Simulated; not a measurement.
ScF₃:
```cif
data_F3Sc
_chemical_formula_sum 'Sc1 F3'
_space_group_name_H-M_alt 'P 1'
_space_group_IT_number 1
_cell_length_a 4.02048
_cell_length_b 4.02048
_cell_length_c 4.02048
_cell_angle_alpha 90.000
_cell_angle_beta 90.000
_cell_angle_gamma 90.000
loop_
_space_group_symop_operation_xyz
  'x, y, z'
loop_
_atom_site_label
_atom_site_type_symbol
_atom_site_fract_x
_atom_site_fract_y
_atom_site_fract_z
_atom_site_occupancy
Sc1 Sc 0.00000 0.00000 0.00000 1
F1 F 0.00000 0.00000 0.50000 1
F2 F 0.50000 0.00000 0.00000 1
F3 F 0.00000 0.50000 0.00000 1
```

This is the PBEsol-relaxed structure.

**Question.** All from PBEsol (plane waves, PAW), unless another level is named. Give the electronic dielectric constant ε∞ (DFPT).

**Answer.** 2.25.

**Question.** What about the Born charges (a third of the trace)?

**Answer.** Sc +3.98, F -1.33 e.

Space group Pm-3m (ReO3 type). The first step of the workflow began from a Materials Project structure, measured or hypothetical; the Crystallography Open Database files this formula in space group No. 221, but the cells were not matched. Its standing as an ambient phase is unchecked. The cell was relaxed with PBEsol under the symmetry of its start; whether a distortion lowers the energy is not shown. No spin polarisation was allowed.

Potentials: the later of the program's two PAW sets.
